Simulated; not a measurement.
This is a known allotrope of Hf, reached from a generated start. Known forms of Hf include space group No. 194.

A relaxed cell of Hf (Im-3m (No. 229)), relaxed on a k-mesh at least as fine as the one used below. Calculation: PBE (plane waves to 420 eV, PAW, scalar-relativistic). Γ-centred k-mesh 13×13×13 on the run's cell (coarser than for final values), Fermi–Dirac smearing 0.05 eV.

```yaml
crystal:
  lattice:
    - [-3.54600, 3.54600, 3.54600]
    - [1.77300, -1.77300, 1.77300]
    - [1.77300, 1.77300, -1.77300]
  atoms:
    - { symbol: Hf, position: [0.00000, 0.00000, 0.00000] }
    - { symbol: Hf, position: [0.50000, 0.00000, 0.00000] }
```

The atoms are displaced along an unstable phonon of this cell by (Å):

| atom | ux | uy | uz |
|---|---|---|---|
| Hf1 | 0.000 | 0.106 | -0.106 |
| Hf2 | 0.000 | -0.106 | 0.106 |

What forces (eV/Å) and pressure result?


```tsv
atom	Fx	Fy	Fz
Hf1	0.00	0.30	-0.30
Hf2	0.00	-0.30	0.30
```

Pressure +0.4 GPa.

Estimate the energy cost of the displacement in the harmonic approximation and compare with the calculation.

For a harmonic well ΔE = −½ Σ F·u = -0.064 eV a cell, or -32 meV/atom. The calculated energy relative to the undisplaced cell is -0.05 eV/atom, so anharmonic terms matter at this amplitude.

The undisplaced cell is probably no minimum: from this displacement the run went on to P6₃/mmc (No. 194), 0.18 eV/atom below it.

No spin polarisation in the result.
